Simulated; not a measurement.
Input:

Input:
```yaml
crystal:
  lattice:
    - [3.0532787975, 0.0, 0.0]
    - [-1.5266393987, 2.6442170035, 0.0]
    - [0.0, 0.0, 5.003138259]
  atoms:
    - { symbol: Li, position: [0.3333333333, 0.6666666667, 0.25] }
    - { symbol: Li, position: [0.6666666667, 0.3333333333, 0.75] }
kpoints:
  mp_grid: { grid: [15, 15, 8] }
  band_path:
    path:
      - [[0.0, 0.0, 0.0], [0.5, 0.0, 0.0], [0.3333333333, 0.3333333333, 0.0], [0.0, 0.0, 0.0], [0.0, 0.0, 0.5], [0.5, 0.0, 0.5], [0.3333333333, 0.3333333333, 0.5], [0.0, 0.0, 0.5]]  # Γ-M-K-Γ-A-L-H-A
      - [[0.5, 0.0, 0.5], [0.5, 0.0, 0.0]]  # L-M
      - [[0.3333333333, 0.3333333333, 0.5], [0.3333333333, 0.3333333333, 0.0]]  # H-K
    npoints: 12
basis: { xc_grid: 2 }
hamiltonian:
  xc: pbesol
  pseudopotentials: { paw: { folder: ./paw }, kind: paw }
scf:
  n_extra_bands: 8
  convergence: { dr2_threshold: 0.0000000001 }
  occupations: { method: gaussian, width: 0.1 }
checkpoint: { write: metal.run }
output:
  forces: true
  stress: true
  eigenvalues: true
  cutoff_correction: 700 eV
  dos:
    e_range: [-15.0, 12.0]
    de: 0.05
    nscf_kmesh: { grid: [23, 23, 13] }
    projected: { site_lists: { cell: [Li] } }
```

Output (shortened):

```
Pseudopotential: Li, paw, valence charge 3
Functional definition: PBEsol
Crystal: 2 atoms, lattice volume = 40.393 Å³
Basis set: ecut = 420 eV, 785 PW (Γ), exchange–correlation on 48×48×72 points (8 copies of the dense FFT grid, shifted against one another)
Bands: 11, of which v1, the nominal top of the filled ones, is band 3 counted from 1 (2 counted from 0)
Symmetry: 24 space group operations
Space group: P63/mmc (ITA 194), of the structure as read, at distance tolerance 3.4e-5 Å
k-points: 135 of 1800
SCF iter   1: F=—  HF=-406.012762 eV  |F-HF|=—  |Δ(HF+E_count)|=         —  Δρ=4.20e-3  dr2=8.42e-3  ethr=3.10e-3  ⟨swp⟩=4.3  Hψ=8171  notcnv=0
preconditioner: auto → none
SCF iter   2: F=—  HF=-406.001816 eV  |F-HF|=—  |Δ(HF+E_count)|=   1.09e-2  Δρ=2.65e-3  dr2=3.80e-3  ethr=1.40e-4  ⟨swp⟩=1.1  Hψ=2594  notcnv=0  defer=96
SCF iter   3: F=—  HF=-406.000624 eV  |F-HF|=—  |Δ(HF+E_count)|=   1.19e-3  Δρ=3.08e-4  dr2=4.40e-5  ethr=6.33e-5  ⟨swp⟩=2.0  Hψ=1476  notcnv=0  defer=96
SCF iter   4: F=—  HF=-406.000626 eV  |F-HF|=—  |Δ(HF+E_count)|=   2.22e-6  Δρ=1.15e-5  dr2=4.91e-8  ethr=7.33e-7  ⟨swp⟩=1.3  Hψ=1275  notcnv=0  defer=96
SCF iter   5: F=—  HF=-406.000626 eV  |F-HF|=—  |Δ(HF+E_count)|=   1.50e-7  Δρ=7.15e-7  dr2=1.09e-10  ethr=8.19e-10  ⟨swp⟩=2.5  Hψ=1618  notcnv=0  defer=96
SCF iter   6: F=-406.000626 eV  HF=-406.000626 eV  |F-HF|=5.68e-14  |Δ(HF+E_count)|=  7.30e-11  Δρ=8.52e-9  dr2=2.52e-14  ethr=1.67e-12  ⟨swp⟩=6.1  Hψ=5085  notcnv=0
SCF 1 converged in 6 iterations: F = -406.000626 eV  dr2 = 2.52e-14
NSCF: frozen V_eff on 111 k-points
NSCF: frozen V_eff on 392 k-points
SCF converged after 6 iterations
Free energy (F): -406.000626 eV
Harris-Foulkes:  -406.000626 eV  (|F-HF|=5.68e-14)
Internal energy: -405.995320 eV  (E = F + TS)
E sigma→0 (E₀):  -405.997973 eV
Entropy (-TS):   -0.005306 eV (-2.653 meV/atom)
Estimated correction to a cutoff of 700 eV: -0.000376 eV
Fermi energy:    1.019160 eV
--- Per-component energies (eV) ---
  E_band       = -180.335256
  E_kinetic    = 31.260727
  E_local      = -279.513422  (includes V_loc(G=0)·N_el)
  E_nonlocal   = -39.414274
  E_hartree    = 80.442820
  E_xc         = -16.238985
  E_vxc        = -21.053355  (∫ρ·V_xc dr)
  E_paw        = -45.089055  (= ΣΔE_a)
  E_vpaw       = -32.501082  (= ΣTr[D̂ρ^β])
  E_aug_tail   = 0.000509  (compensation charges beyond the density's cutoff)
  E_ewald      = -137.443641
  E_smearing   = -0.005306  (= −TS)
  E_closure    =  0.000000  (closes the sum)
  Σ components = -406.000626   (vs F -406.000626, Δ=0.00e0)
  [band-id]    e_kinetic+e_local+e_nonlocal+2·e_hartree+e_vxc+e_vpaw+e_augmentation_tail = -180.335257   (vs E_band -180.335256, Δ=-9.83e-7)
--- Forces (eV/Å), atoms counted from 1 ---
  atom   1  Li     0.00000000     0.00000000     0.00000000
  atom   2  Li     0.00000000     0.00000000     0.00000000
  max |Σ_I F_I| component: 9.25e-18 eV/Å
--- Stress (GPa, compression-positive) ---
        0.005951       0.000000       0.000000
        0.000000       0.005951       0.000000
        0.000000       0.000000       0.007576
  P = ⅓ Tr σ = 0.0065 GPa (0.065 kbar)
--- Band table (eV; the first three rows and the last of 135) ---
  k-point 0: bands = ["-44.9175", "-44.8984", "-2.5532", "0.9818", "3.9206", "13.5832", "13.5832", "14.9789", "14.9789", "15.5292", "17.9218"]
  k-point 1: bands = ["-44.9168", "-44.8992", "-2.4836", "0.6064", "4.4632", "13.6518", "13.6518", "14.5957", "14.9813", "14.9813", "18.4151"]
  k-point 2: bands = ["-44.9147", "-44.9012", "-2.2747", "-0.1139", "5.6829", "12.8031", "13.8502", "13.8502", "14.9504", "14.9504", "18.4220"]
  k-point 134: bands = ["-44.8935", "-44.8935", "3.1945", "3.1945", "3.7846", "3.7846", "7.2886", "7.2886", "12.8506", "12.8506", "15.8801"]
```

Cost: about 15 core-seconds (a rough figure) on shared cores.

Space group P6_3/mmc (hcp (Mg type)). The first step of the workflow began from a Materials Project structure, measured or hypothetical; the Crystallography Open Database files this formula in space group No. 194, but the cells were not matched. It is not the phase usual at ambient conditions (space group No. 229). The PBEsol relaxation kept the symmetry of its start; of distortions, only those at the zone centre were tested.

Potentials: the earlier of the program's two PAW sets. The files were generated under PBE; for other functionals the program regenerates the frozen cores, and for LDA and PBEsol the local potential too.

The program is a plane-wave DFT code.
